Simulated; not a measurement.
Cd2SnO4 in space group Pbam (No. 55; Cd on 4h, Sn on 2a, O on 4g, O on 4h) at seven volumes, DFT-PBEsol with PAW potentials, shape and atoms relaxed at each. One row is withheld.

| V (Å³/atom) | P (GPa) | gap on the k-mesh (eV) |
|---|---|---|
| 11.503 | ? | ? |
| 11.882 | 10.45 | 0.69 |
| 12.262 | 4.80 | 0.59 |
| 12.641 | 0.00 | 0.50 |
| 13.020 | -4.07 | 0.39 |
| 13.399 | -7.49 | 0.29 |
| 13.778 | -10.14 | 0.18 |

**Question.** Fit the shown pressures and predict the withheld one.

**Answer.** P = (3/2)B₀(x^(7/2) − x^(5/2))[1 + (3/4)(B′ − 4)(x − 1)] with x = (V₀/V)^(2/3). Least squares on the six rows gives V₀ = 12.638 Å³/atom, B₀ = 146 GPa, B′ = 4.92. At V = 11.503, x = 1.0647 and P = 17.33 GPa. The run itself gave 17.10 GPa.

**Question.** Do the same for the gap.

**Answer.** A parabola in y = ln(V/V₀) gives E_g = 0.50 + (-3.3)y + (-4)y² eV; at y = -0.0941 that is 0.78 eV. The run gave 0.79 eV.

The first step of the workflow began from a Materials Project structure, measured or hypothetical; the Crystallography Open Database files this formula in space group No. 55, but the cells were not matched. Whether it is the stable phase at ambient conditions was not checked. The PBEsol relaxation kept the symmetry of its start; whether a distortion lowers the energy is not shown. Scalar-relativistic: spin–orbit coupling is off unless named, which matters more the heavier the elements.

Potentials: the later of the program's two PAW sets.
